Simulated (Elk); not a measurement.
**NdAg (Pm-3m): Fourier components of the computed spin density**

```xyz
2
Lattice="3.7110 0.0000 0.0000 0.0000 3.7110 0.0000 0.0000 0.0000 3.7110" Properties=species:S:1:pos:R:3 pbc="T T T"
Nd    1.8555    1.8555    1.8555
Ag    0.0000    0.0000    0.0000
```

The source of the geometry is a structure as deposited in COD; atoms and cell stay fixed.

Settings: LDA, 8×8×8 k mesh, Fermi–Dirac smearing of 0.03 eV. Elk is version 11.2.3 with local patches, all-electron APW+lo. Site moments are integrated in spheres about the atoms. Seed fields start moments on Nd1↑.

Site moments (μB): Nd1 3.47, Ag2 0.02. Cell moment 3.72 μB.

F_M is the Fourier component of the spin density over the cell (no orbital part, no thermal factor), F_c that of the electron density; indices refer to the reciprocal vectors of the cell shown.

```
   h k l  equivalent reflections  sin θ/λ (1/Å)  size of F_M (μB/cell)  size of F_c (e/cell)
   0 0 0                       1          0.000                  3.720                107.00
  -1 0 0                       6          0.135                  2.907                     ?
  0 -1 1                      12          0.191                      ?                 87.49
 -1 -1 1                       8          0.233                  2.081                 10.36
  -2 0 0                       6          0.269                  1.817                 77.72
   1 0 2                      24          0.301                  1.604                  9.73
   1 1 2                      24          0.330                  1.398                 71.15
  0 -2 2                      12          0.381                  1.133                 66.23
 -1 -2 2                      24          0.404                  0.974                  8.96
  0 -3 0                       6          0.404                  0.971                  8.93
  -3 0 1                      24          0.426                  0.887                 62.30
-3 -1 -1                      24          0.447                  0.787                  8.65
  2 -2 2                       8          0.467                  0.659                 59.09
   2 3 0                      24          0.486                  0.672                  8.39
  -1 2 3                      48          0.504                  0.576                 56.48
   0 4 0                       6          0.539                  0.443                 54.18
  -2 2 3                      24          0.556                  0.373                  7.69
   4 0 1                      24          0.556                  0.410                  7.73
 -4 -1 1                      24          0.572                  0.377                 52.23
   3 3 0                      12          0.572                  0.443                 52.29
   3 3 1                      24          0.587                  0.362                  7.45
 -2 -4 0                      24          0.603                  0.343                 50.51
 -2 -4 1                      48          0.617                  0.289                  7.13
  2 -3 3                      24          0.632                  0.188                 48.84
 2 -4 -2                      24          0.660                  0.174                     ?
 -3 -4 0                      24          0.674                  0.255                  6.61
```

What belongs in the row "2 -4 -2", column "size of F_c (e/cell)"?

47.47.

Fill in "size of F_c (e/cell)" for the row "-1 0 0".

10.94.

What belongs in the row "0 -1 1", column "size of F_M (μB/cell)"?

2.417.

One atom carries nearly all of the moment. What form factor |F_M|/|F_M(000)| does (-1 -1 1) give?

0.56 at sin θ/λ = 0.233 1/Å.

Elk makes no search for lower states. Without U a semilocal functional puts the f levels too near the Fermi level, which can change moments and the order of magnetic states; site and cell moments are spin moments. Spin–orbit coupling is left out although heavy atoms are present. With open f shells a run can end in a state that isn't the lowest. The state reached may lie above the lowest one, so it isn't offered as the ground state. None of this fixes the real material's magnetic order: only patterns that fit the cell were computed, at zero temperature, with a functional that can overstate moments.

Timing: the Elk run behind this (2 atoms in its input) took 32 s on 2 threads of Arm Neoverse V2. Command: `OMP_NUM_THREADS=2 elk`. The host was shared with other jobs.
